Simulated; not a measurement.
CuI (zinc blende, space group No. 216) under volume change, plane-wave PAW PBEsol, scaled uniformly.

```json
[
 {"V (Å³/atom)": "23.824", "E − E(relaxed) (meV/atom)": "39.8", "P (GPa)": "5.96", "gap on the k-mesh (eV)": "1.46"},
 {"V (Å³/atom)": "24.610", "E − E(relaxed) (meV/atom)": "16.6", "P (GPa)": "3.60", "gap on the k-mesh (eV)": "1.36"},
 {"V (Å³/atom)": "25.395", "E − E(relaxed) (meV/atom)": "3.9", "P (GPa)": "1.63", "gap on the k-mesh (eV)": "1.26"},
 {"V (Å³/atom)": "26.181", "E − E(relaxed) (meV/atom)": "0.0", "P (GPa)": "0.00", "gap on the k-mesh (eV)": "1.17"},
 {"V (Å³/atom)": "26.966", "E − E(relaxed) (meV/atom)": "3.4", "P (GPa)": "-1.35", "gap on the k-mesh (eV)": "1.09"},
 {"V (Å³/atom)": "27.751", "E − E(relaxed) (meV/atom)": "12.9", "P (GPa)": "-2.47", "gap on the k-mesh (eV)": "1.02"},
 {"V (Å³/atom)": "28.537", "E − E(relaxed) (meV/atom)": "27.3", "P (GPa)": "-3.40", "gap on the k-mesh (eV)": "0.95"}
]
```

**Question.** What does a third-order Birch–Murnaghan fit give for V₀, B₀ and B′?

**Answer.** V₀ = 26.18 Å³/atom, B₀ = 49.4 GPa, B′ = 5.2.

**Question.** How does the gap respond to pressure near equilibrium?

**Answer.** dE_g/d ln V ≈ -2.8 eV, so dE_g/dP = −(dE_g/d ln V)/B₀ ≈ 57 meV/GPa (for the gap sampled on this mesh).

Space group F-43m (zinc blende). The cell was relaxed with PBEsol under the symmetry of its start. No spin polarisation was allowed. Scalar-relativistic: spin–orbit coupling is off unless named, which matters more the heavier the elements.

Potentials: the earlier of the program's two PAW sets. The files were generated under PBE; for other functionals the program regenerates the frozen cores, and for LDA and PBEsol the local potential too.
